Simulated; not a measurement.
LiBr (rock salt, Fm-3m) at seven volumes, PBE (plane waves, PAW), scaled uniformly. One row is withheld.

```
V (Å³/atom)  P (GPa)  gap on the k-mesh (eV)
-----------  -------  ----------------------
19.038             ?                       ?
19.666          1.82                    5.19
20.293          0.84                    5.05
20.921          0.00                    4.91
21.549         -0.71                    4.79
22.176         -1.32                    4.68
22.804         -1.84                    4.57
```

Q: Fit the shown pressures and predict the withheld one.

A: P = (3/2)B₀(x^(7/2) − x^(5/2))[1 + (3/4)(B′ − 4)(x − 1)] with x = (V₀/V)^(2/3). Least squares on the six rows gives V₀ = 20.923 Å³/atom, B₀ = 25.7 GPa, B′ = 4.31. At V = 19.038, x = 1.0650 and P = 2.98 GPa. The run itself gave 2.98 GPa.

Q: Do the same for the gap.

A: A parabola in y = ln(V/V₀) gives E_g = 4.91 + (-4.3)y + (3)y² eV; at y = -0.0944 that is 5.35 eV. The run gave 5.35 eV.

The cell was relaxed with PBE under the symmetry of its start. Scalar-relativistic: spin–orbit coupling is off unless named, which matters more the heavier the elements.

Potentials: the later of the program's two PAW sets.
